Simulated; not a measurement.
MgO:
```
CELL_PARAMETERS angstrom
      3.26528     0.00000     0.00000
     -1.63264     2.82782     0.00000
      0.00000     0.00000    15.50948
ATOMIC_POSITIONS crystal
  Mg 0.66667 0.33333 0.64811
  Mg 0.66667 0.33333 0.97929
  Mg 0.33333 0.66667 0.81370
  Mg 0.33333 0.66667 0.48191
  Mg 0.33333 0.66667 0.14750
  Mg 0.00000 0.00000 0.31370
  O  0.66667 0.33333 0.85168
  O  0.66667 0.33333 0.52046
  O  0.33333 0.66667 0.01855
  O  0.33333 0.66667 0.68609
  O  0.33333 0.66667 0.35296
  O  0.00000 0.00000 0.18605
```

Relaxed with PBEsol. Special points in fractions of this cell's reciprocal vectors: Γ (0.000, 0.000, 0.000); M (0.500, 0.000, 0.000); K (0.333, 0.333, 0.000); A (0.000, 0.000, 0.500); L (0.500, 0.000, 0.500); H (0.333, 0.333, 0.500).

Task: List the band energies nearest the valence-band maximum at these points for PBEsol (plane waves, PAW).

Result: In eV from the valence-band maximum; about four levels below and three above (degenerate sets whole), none deeper than 8.9 eV; points with the same levels are listed once.

```tsv
k	below	above
Γ	-0.23 -0.23 -0.14 -0.14 0.00	3.43 4.77 4.81
M	-0.52 -0.49 -0.41 -0.31	6.67 6.83 7.46
K	-0.60 -0.49 -0.41 -0.40	7.73 7.84 8.23
A	-0.22 -0.22 -0.14 -0.14	3.81 3.91 5.82
L	-0.55 -0.41 -0.37 -0.32	6.62 6.88 7.47
H	-0.77 -0.77 -0.60 -0.42 -0.31	7.73 7.84 8.24
```

Space group P3m1. The first step of the workflow began from a Materials Project structure, measured or hypothetical; the Crystallography Open Database copy checked does not list it. It is not the phase usual at ambient conditions (space group No. 225). The PBEsol relaxation kept the symmetry of its start; whether a distortion lowers the energy is not shown.

Potentials: the later of the program's two PAW sets.
